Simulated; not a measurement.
Computed with DFT PBE, scalar-relativistic, plane waves, PAW. All cells share a 420 eV cutoff and Γ-centred k meshes spaced at most about 0.3 Å⁻¹ (about 0.25 or finer for metals, 2π included). No spin polarisation.

Each guess is relaxed in cell and atoms at zero pressure, on a coarse mesh first where it starts far from rest and then on a converged one. The steps can't lower the symmetry of the start, but it can rise. Energies are static (0 K, no zero-point motion).

Two unrelaxed guesses for TlPO2:

A.

```
CELL_PARAMETERS angstrom
3.25645 0.00000 0.00000
0.00000 3.25645 0.00000
0.00000 0.00000 6.54272
ATOMIC_POSITIONS crystal
Tl 0.00000 0.00000 0.00000
P 0.00000 0.00000 0.50000
O 0.50000 0.50000 0.24910
O 0.50000 0.50000 0.75090
```

B.

```
CELL_PARAMETERS angstrom
3.43386 0.00000 0.00000
0.00000 3.43386 0.00000
0.00000 0.00000 4.83649
ATOMIC_POSITIONS crystal
Tl 0.50000 0.50000 0.50000
P 0.00000 0.00000 0.00000
O 0.50000 0.00000 0.73826
O 0.00000 0.50000 0.26174
```

**Question.** Do they relax into the same structure? If not, which is lower?

**Answer.** No. B ends lower, by 0.90 eV/atom. A: P4/mmm at 17.3 Å³/atom → P4/mmm at 13.6 Å³/atom; B: P-4m2 at 14.3 Å³/atom → P-4m2 at 18.2 Å³/atom. Counting O atoms around P and Tl (those within 1.25 times the shortest such distance or 1.15 times the sum of covalent radii; the shortest distance is added where it is long for a bond), the end of A has Tl 8 from 3.0 Å, P 8 from 2.3 Å and the end of B has Tl 4 from 3.3 Å, P 4. End of A. Conventional cell: a = 2.860 Å, c = 6.668 Å. Around Tl lie 4 Tl at 2.86 Å, 8 O at 2.95 Å and 2 P at 3.33 Å; P has 8 O at 2.34 Å, 4 P at 2.86 Å and 2 Tl at 3.33 Å; O is surrounded by 4 P at 2.34 Å, 1 O at 2.37 Å, 4 O at 2.86 Å and 4 Tl at 2.95 Å. End of B. Conventional cell: a = 3.202 Å, c = 7.112 Å. Around Tl lie 4 Tl at 3.20 Å and 4 O at 3.25 Å; P has 4 O at 1.76 Å; O has 2 P at 1.76 Å, 4 O at 2.69 Å, 4 O at 3.20 Å and 2 Tl at 3.25 Å.

Ends held by symmetry can be saddle points. Weakly bound directions are ill-defined at this level, which has no dispersion term (P-4m2), and this can change margins and order among such cells. Spin–orbit coupling, which can matter for Tl, is left out.
